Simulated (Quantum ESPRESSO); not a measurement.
pw.x input (Quantum ESPRESSO 7.5; PBEsol, PseudoDojo standard norm-conserving files, scalar-relativistic):

```
&CONTROL
  calculation = 'scf'
  pseudo_dir = './pseudo'
  outdir = './out'
  tprnfor = .true.
  tstress = .true.
/
&SYSTEM
  ibrav = 0
  nat = 12
  ntyp = 4
  ecutwfc = 84.0
  ecutrho = 336.0
  occupations = 'smearing'
  smearing = 'fd'
  degauss = 0.002
  nbnd = 33
/
&ELECTRONS
  conv_thr = 1.2e-09
/
ATOMIC_SPECIES
H 1.0080 H.upf
O 15.9990 O.upf
P 30.9738 P.upf
K 39.0983 K.upf
CELL_PARAMETERS angstrom
  3.706775000000  -3.726150000000   0.000000000000
  3.706775000000   3.726150000000   0.000000000000
 -3.109328000000   0.000000000000   6.592420000000
ATOMIC_POSITIONS crystal
H   0.810930000000   0.930530000000   0.100840000000
H   0.189070000000   0.069470000000   0.899160000000
H   0.069470000000   0.189070000000   0.399160000000
H   0.930530000000   0.810930000000   0.600840000000
O   0.832720000000   0.405740000000   0.160020000000
O   0.167280000000   0.594260000000   0.839980000000
O   0.594260000000   0.167280000000   0.339980000000
O   0.405740000000   0.832720000000   0.660020000000
P   0.817800000000   0.182200000000   0.250000000000
P   0.182200000000   0.817800000000   0.750000000000
K   0.356980000000   0.643020000000   0.250000000000
K   0.643020000000   0.356980000000   0.750000000000
K_POINTS automatic
6 6 4 0 0 0
```

End of the output:

```

[...]
     the Fermi energy is     4.7269 ev
!    total energy              =    -284.68545475 Ry
     estimated scf accuracy    <          6.3E-10 Ry
     smearing contrib. (-TS)   =       0.00000000 Ry
     internal energy E=F+TS    =    -284.68545475 Ry
     The total energy is F=E-TS. E is the sum of the following terms:
     one-electron contribution =    -134.75159838 Ry
     hartree contribution      =      89.25332161 Ry
     xc contribution           =     -69.67889627 Ry
     ewald contribution        =    -169.50828171 Ry
     convergence has been achieved in  12 iterations
     Forces acting on atoms (cartesian axes, Ry/au):
     atom    1 type  1   force =    -0.00295930    0.00007974   -0.00409585
     atom    2 type  1   force =     0.00295930   -0.00007974    0.00409585
     atom    3 type  1   force =     0.00295930    0.00007974    0.00409585
     atom    4 type  1   force =    -0.00295930   -0.00007974   -0.00409585
     atom    5 type  2   force =    -0.00799692   -0.00469542    0.00440991
     atom    6 type  2   force =     0.00799692    0.00469542   -0.00440991
     atom    7 type  2   force =     0.00799692   -0.00469542   -0.00440991
     atom    8 type  2   force =    -0.00799692    0.00469542    0.00440991
     atom    9 type  3   force =     0.00000000    0.01264066    0.00000000
     atom   10 type  3   force =     0.00000000   -0.01264066    0.00000000
     atom   11 type  4   force =     0.00000000    0.00005007    0.00000000
     atom   12 type  4   force =     0.00000000   -0.00005007    0.00000000
     Total force =     0.029043     Total SCF correction =     0.000045
     Computing stress (Cartesian axis) and pressure
          total   stress  (Ry/bohr**3)                   (kbar)     P=      -14.26
  -0.00013031   0.00000000   0.00004923          -19.17        0.00        7.24
   0.00000000  -0.00008536   0.00000000            0.00      -12.56        0.00
   0.00004923   0.00000000  -0.00007504            7.24        0.00      -11.04
```
In a gapped system the printed Fermi energy is only some level inside the gap.

Geometry of the Materials Project entry, not relaxed at this level.
